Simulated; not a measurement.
# SrFe2O4, settings compared

Input:

```yaml
crystal:
  lattice:
    - [3.52326468, 0.0, 0.0]
    - [-1.76163234, 3.05123902, 0.0]
    - [0.0, -2.03415603, 8.62913026]
  atoms:
    - { symbol: Sr, position: [0.0, 0.0, 0.0] }
    - { symbol: Fe, position: [0.21518, 0.43036, 0.64554] }
    - { symbol: Fe, position: [0.78482, 0.56964, 0.35446] }
    - { symbol: O, position: [0.1281, 0.2562, 0.3843] }
    - { symbol: O, position: [0.8719, 0.7438, 0.6157] }
    - { symbol: O, position: [0.2926, 0.5852, 0.8778] }
    - { symbol: O, position: [0.7074, 0.4148, 0.1222] }
  symmetry: { tolerance: 0.0003 }
kpoints:
  mp_grid: { grid: [6, 6, 6], shift: [0, 0, 0] }
magnetization:
  spin_polarized: false
scf:
  occupations: { method: fermi_dirac }
hamiltonian:
  pseudopotentials: { kind: paw }
  xc: r2scan
basis:
  ecutwfc: 500
output:
  forces: true
  stress: true
  eigenvalues: true
```

The command:

```bash
dft run input.yaml --threads 1 --pin off --max-ram 2560MiB --backend cpu --events-out ev --progress --plain --runs-dir out
```

Origin of the cell: a known structure type with other elements, at an estimated volume, so it need not be a known compound.

The smearing width isn't typed, so it takes its default of 0.1 eV.

Output of this run (shortened):

```
Warning: crystal.lattice misses the space group found at crystal.symmetry.tolerance 3.0e-4 in a digit that the deck types, which is why this is a warning: making the lattice exact moves one o […]
Pseudopotentials: kind: paw
Pseudopotential: Sr, paw, valence charge 10, recommended cutoff 500 eV (meta_gga), Sr.paw
Pseudopotential: Fe, paw, valence charge 16, recommended cutoff 500 eV (meta_gga), Fe.paw
Pseudopotential: O, paw, valence charge 6, recommended cutoff 500 eV (meta_gga), O.paw
Functional definition: r2SCAN
  exchange = r2scan_x(k0 = k0, k1 = k1, a1 = a1)
  correlation = r2scan_c
Crystal: 7 atoms, lattice volume = 92.766 Å³
Basis set: ecut = 500 eV, 2353 PW (Γ), exchange–correlation on 108×108×288 points (64 copies of the dense FFT grid, shifted against one another)
Bands: 40, of which v1, the nominal top of the filled ones, is band 33 counted from 1 (32 counted from 0)
[… 12 lines left out …]
Initial density: superposition of atomic densities (neutral atoms: chi_scale 0, normalization atom), corrected by the library's trained network
Functional: x = r2scan, c = r2scan; τ floored in thin density (d = 2e-4 eV/Å³)
SCF iter   1: F=—  HF=-14797.788753 eV  Δρ=4.46e-2  dr2=2.17e0  dr2_τ=3.98e-1
SCF iter   2: F=—  HF=-14798.009129 eV  Δρ=2.63e-2  dr2=1.98e-1  dr2_τ=2.48e-2
SCF iter   3: F=—  HF=-14798.016933 eV  Δρ=2.57e-2  dr2=4.52e-1  dr2_τ=8.61e-3
SCF iter   4: F=—  HF=-14797.974293 eV  Δρ=4.80e-3  dr2=6.11e-3  dr2_τ=4.82e-4
SCF iter   5: F=—  HF=-14797.977148 eV  Δρ=1.03e-3  dr2=1.20e-3  dr2_τ=4.97e-5
SCF iter   6: F=—  HF=-14797.977084 eV  Δρ=6.54e-4  dr2=5.80e-4  dr2_τ=8.02e-6
SCF iter   7: F=—  HF=-14797.977077 eV  Δρ=2.09e-4  dr2=4.12e-5  dr2_τ=1.69e-6
SCF iter   8: F=—  HF=-14797.977073 eV  Δρ=4.75e-5  dr2=1.54e-6  dr2_τ=4.11e-8
SCF iter   9: F=—  HF=-14797.977073 eV  Δρ=2.23e-5  dr2=5.56e-7  dr2_τ=2.72e-8
SCF iter  10: F=-14797.977073 eV  HF=-14797.977073 eV  Δρ=4.57e-6  dr2=2.37e-8  dr2_τ=4.22e-10
SCF 1 converged in 10 iterations: F = -14797.977073 eV  dr2 = 2.37e-8
SCF converged after 10 iterations
Free energy (F): -14797.977073 eV
Harris-Foulkes:  -14797.977073 eV  (|F-HF|=2.19e-8)
Internal energy: -14797.674649 eV  (E = F + TS)
E sigma→0 (E₀):  -14797.825861 eV
Entropy (-TS):   -0.302424 eV (-43.203 meV/atom)
Fermi energy:    8.059325 eV
--- Per-component energies (eV) ---
  E_band       = -875.658327
  E_kinetic    = 1631.861965
  E_local      = -8267.923209  (includes V_loc(G=0)·N_el)
  E_nonlocal   = 843.134218
  E_hartree    = 3302.584480
  E_xc         = -677.049120
  E_vxc        = -926.188049  (∫ρ·V_xc dr)
  E_paw        = -6106.957205  (= ΣΔE_a)
  E_vpaw       = -821.404441  (= ΣTr[D̂ρ^β])
  E_aug_tail   = 0.004465  (compensation charges beyond the density's cutoff)
  E_vtau       = 59.697279  (kinetic-family band-sum trace: ∫τ·v_τ [+ j·A + Jᵃ·Aᵃ] dr)
  E_ewald      = -5522.477493
  E_core_change = -0.852750  (= ΣΔE_core)
  E_smearing   = -0.302424  (= −TS)
  Σ components = -14797.977073   (vs F -14797.977073, Δ=0.00e0)
--- Forces (eV/Å), atoms counted from 1 ---
  atom   1  Sr     0.000000    -0.000000     0.000000
  atom   2  Fe    -0.000000     0.000000     2.206115
  atom   3  Fe     0.000000    -0.000000    -2.206115
  atom   4  O      0.000000     0.000000     1.107560
  atom   5  O      0.000000    -0.000000    -1.107560
  atom   6  O     -0.000000    -0.000001    -5.456450
  atom   7  O     -0.000000     0.000001     5.456450
  max |Σ_I F_I| component: 2.78e-17 eV/Å
--- Stress (GPa, compression-positive) ---
       -4.927258       0.000000       0.000000
       -0.000000      -4.927258      -0.000004
       -0.000000      -0.000004     -25.350213
  P = ⅓ Tr σ = -11.7349 GPa (-117.349 kbar)
```

The same input was run again with these changes:

1. `scf.occupations.method` fermi_dirac → cold; `scf.occupations.width` default → 0.01; `kpoints.mp_grid.grid` [6, 6, 6] → [3, 3, 3]
2. `kpoints.mp_grid.grid` [6, 6, 6] → [3, 3, 3]; `hamiltonian.hubbard` default → { sites: [{ species: Fe, l: d, u_eff: 2.0 }], double_counting: amf }
3. `scf.occupations.method` fermi_dirac → gaussian; `scf.occupations.width` default → 0.001

| run | end | SCF iterations | P (GPa) | max force component (eV/Å) | gap on mesh (eV) | moment (μB) | ΔE(σ→0) (meV/atom) |
| --- | --- | --- | --- | --- | --- | --- | --- |
| base | converged | 10 | -11.73 | 5.456 | none | – | 0 |
| 1 | converged | 16 | -11.31 | 5.551 | none | – | 24.15 |
| 2 | converged | 19 | -10.21 | 5.531 | none | – | – |
| 3 | converged | 14 | -11.97 | 5.497 | none | – | 0.02 |

Energies are compared only where functional, datasets, charge and starting cell are the same.

Not properties of the system: run 1 (too coarse or loose: `kpoints.mp_grid.grid` = [3, 3, 3]), run 2 (too coarse or loose: `kpoints.mp_grid.grid` = [3, 3, 3]).

Caveats of the base run: no spin polarisation, so a magnetic state may lie lower; the given cell is far from equilibrium, with atoms too close or a volume far off; the k mesh is coarse if the cell is a metal.

The base run ran for 17 s of wall time on 1 CPU thread(s) of a shared host, from the program's own first density.
